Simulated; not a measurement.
EuZnSi:
```xyz
6
Lattice="4.2055 0.0000 0.0000 -2.1027 3.6421 0.0000 0.0000 0.0000 8.6233" Properties=species:S:1:pos:R:3 pbc="T T T"
Zn     0.0000     2.4280     2.1558
Zn     2.1027     1.2140     6.4675
Si     0.0000     2.4280     6.4675
Si     2.1027     1.2140     2.1558
Eu     0.0000     0.0000     0.0000
Eu     0.0000     0.0000     4.3117
```
Starting moments (μB, in the order of the atoms Zn Zn Si Si Eu Eu): 0.0 0.0 -0.2 -0.2 7.1 7.1.

Relaxed with r²SCAN. Special points in fractions of this cell's reciprocal vectors: Γ (0.000, 0.000, 0.000); M (0.500, 0.000, 0.000); K (0.333, 0.333, 0.000); A (0.000, 0.000, 0.500); L (0.500, 0.000, 0.500); H (0.333, 0.333, 0.500).

Question: List the band energies nearest the Fermi level at these points for the unnamed program at the r²SCAN level (PAW).

Answer: In eV from the Fermi level; about four levels below and three above (degenerate sets whole), none deeper than 8.9 eV; points with the same levels are listed once.

| k | below | above |
|---|---|---|
| Γ ↑ | -0.30 -0.30 -0.24 -0.24 | 0.17 0.24 1.06 1.06 |
| M ↑ | -0.25 -0.25 -0.22 -0.19 -0.16 | 0.02 2.80 3.32 |
| K ↑ | -0.26 -0.26 -0.26 -0.20 -0.19 | 0.56 0.56 2.82 2.82 |
| A ↑ | -0.30 -0.30 -0.28 -0.28 | 0.18 0.18 0.18 0.18 |
| L ↑ | -0.16 -0.16 -0.13 -0.13 | 1.84 1.84 4.42 4.42 |
| H ↑ | -0.21 -0.21 -0.19 -0.19 | 0.06 0.06 4.05 4.05 |
| Γ ↓ | -3.76 -0.46 -0.38 -0.38 | 0.48 0.48 0.93 |
| M ↓ | -1.87 -1.38 -1.15 -0.79 | 0.18 0.33 2.78 |
| K ↓ | -3.61 -2.31 -0.87 -0.87 | 1.13 1.13 3.27 3.27 |
| A ↓ | -0.03 -0.03 -0.03 -0.03 | 2.05 2.05 2.74 2.74 2.74 2.74 |
| L ↓ | -1.54 -1.54 -0.92 -0.92 | 0.53 0.53 1.96 1.96 |
| H ↓ | -3.02 -3.02 -0.81 -0.81 | 0.76 0.76 4.50 4.50 |

Space group P6_3/mmc. The workflow started from an entry of the Crystallography Open Database (COD). Whether it is the stable phase at ambient conditions was not checked. The r²SCAN relaxation kept the symmetry of its start; its stability against distortions is not shown here. Magnetic state: ferromagnetic, not a proven ground state. The 4f shell is in the valence, and the state reached may lie above the lowest one. Other orbital occupations within this spin state were not tried. No Hubbard U is applied. Scalar-relativistic: spin–orbit coupling is off unless named, which matters more the heavier the elements.

Potentials: the later of the program's two PAW sets.
